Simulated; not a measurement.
**Profile along the Y–N line in YN (rock salt)**

YN (rock salt), conventional cell a = b = c = 4.9058 Å, α = β = γ = 90.00°. The calculation uses the primitive cell of 2 atoms, to which meshes and values per cell refer.

Fields along a shortest Y–N line of a {110} plane (2.45 Å), from Y to N, interpolated on the slice's grid (step about 0.2 Å). Computed with PBE (plane waves to 420 eV, PAW, scalar-relativistic). k mesh 12×12×12. Near the nuclei the fields are pseudised (PAW); where an atom keeps semicore shells as valence, they peak there. The relaxation of YN began in P3_121 and ended in this group. YN is run without spin polarisation. YN was relaxed with its symmetry unable to fall.

```csv
distance from Y (Å),valence electron density (e/Å³),electron localisation function
0.00,3.09,x
0.12,3.28,x
0.25,3.61,x
0.37,3.69,x
0.49,3.34,x
0.61,2.60,0.86
0.74,1.77,0.85
0.86,1.08,0.70
0.98,0.64,0.42
1.10,0.42,0.20
1.23,0.34,0.15
1.35,0.36,0.29
1.47,0.46,0.52
1.59,0.65,0.73
1.72,0.99,0.82
1.84,1.52,0.81
1.96,2.28,x
2.08,3.06,x
2.21,3.49,x
2.33,3.55,x
2.45,3.49,x
```

x: too close to a nucleus for the ELF to mean much.

Density on the Y–N line (2.45 Å) at its density minimum, 1.3 Å from Y: 0.34 e/Å³. ELF at that point: 0.2.
